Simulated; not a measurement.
## PaGe₃ (AuCu3-type structure)

Level of theory: DFT, PBEsol, scalar-relativistic, collinear spin; plane waves to 420 eV with PAW datasets, 8×8×8 k-mesh, Gaussian smearing of 0.05 eV. The datasets are the program's generated set soft_2.

```xyz
4
Lattice="4.2134 0.0000 0.0000 0.0000 4.2134 0.0000 0.0000 0.0000 4.2134" Properties=species:S:1:pos:R:3 pbc="T T T"
Pa    0.0000    0.0000    0.0000
Ge    0.0000    2.1067    2.1067
Ge    2.1067    2.1067    0.0000
Ge    2.1067    0.0000    2.1067
```

The structure was built from a prototype; whether the compound forms in it isn't claimed.

Magnetic state: non-magnetic, site spin moments none.

The cell is relaxed to zero pressure at this level.

The cell has space group Pm-3m (read at 0.01 Å). In it the stress is 0.05, 0.05, 0.05, 0.00, 0.00, 0.00 GPa and the largest force component 0.000 eV/Å. Each change below starts from this cell, without further relaxation. Stress is in GPa, positive in compression, in the order xx, yy, zz, yz, xz, xy; energies are counted from the cell above and are free energies with the smearing's entropy, which match forces and stress in a metal.

Task: One atom was moved along a Cartesian axis, and these forces appeared. Which atom, and about how far?
| atom | Fx (eV/Å) | Fy | Fz |
| --- | --- | --- | --- |
| Pa1 | 0.000 | 0.000 | 0.012 |
| Ge2 | 0.000 | 0.000 | 0.078 |
| Ge3 | 0.000 | 0.000 | -0.168 |
| Ge4 | 0.000 | 0.000 | 0.078 |

Result: Atom 3 (Ge) is moved by 0.05 Å along z; the energy changes by 4.2 meV per cell.

Task: A single strain component, atoms carried along, gave the stress 0.08, 0.08, 0.01, 0.00, 0.00, -0.91. Which component, and about how large?

Result: An engineering strain of 1 % in xy; the energy changes by 2.1 meV per cell.

For elements this heavy, spin–orbit coupling would shift levels and gaps; it isn't included here. The starting moments died out; a magnetic state reached from other starts isn't excluded.

Time and hardware: 3 timed runs behind this (inputs of 4 atoms) took 4.3 to 7.1 s of wall time each, on 4 threads (processor not recorded). The program was a development build.
